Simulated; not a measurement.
SiRh in space group Pnma (No. 62; Si on 4c, Rh on 4c) at seven volumes, PBEsol in a plane-wave PAW code, shape and atoms relaxed at each. One row is withheld.

```json
[
 {"V (Å³/atom)": "12.281", "P (GPa)": "?"},
 {"V (Å³/atom)": "12.686", "P (GPa)": "14.61"},
 {"V (Å³/atom)": "13.091", "P (GPa)": "6.85"},
 {"V (Å³/atom)": "13.496", "P (GPa)": "0.00"},
 {"V (Å³/atom)": "13.901", "P (GPa)": "-5.77"},
 {"V (Å³/atom)": "14.306", "P (GPa)": "-10.63"},
 {"V (Å³/atom)": "14.711", "P (GPa)": "-14.59"}
]
```

Q: Fit the shown pressures and predict the withheld one.

A: P = (3/2)B₀(x^(7/2) − x^(5/2))[1 + (3/4)(B′ − 4)(x − 1)] with x = (V₀/V)^(2/3). Least squares on the six rows gives V₀ = 13.496 Å³/atom, B₀ = 206 GPa, B′ = 4.50. At V = 12.281, x = 1.0649 and P = 24.04 GPa. The run itself gave 23.84 GPa.

The first step of the workflow began from a Materials Project structure, measured or hypothetical; the Crystallography Open Database copy checked does not list it. COD files the formula under space group No. 14, so this cell is another polymorph or a model. Its standing as an ambient phase is unchecked. Symmetry was held in the PBEsol relaxation; of distortions, only those at the zone centre were tested. No spin polarisation was allowed.

Potentials: the earlier of the program's two PAW sets. The files were generated under PBE; for other functionals the program regenerates the frozen cores, and for LDA and PBEsol the local potential too.
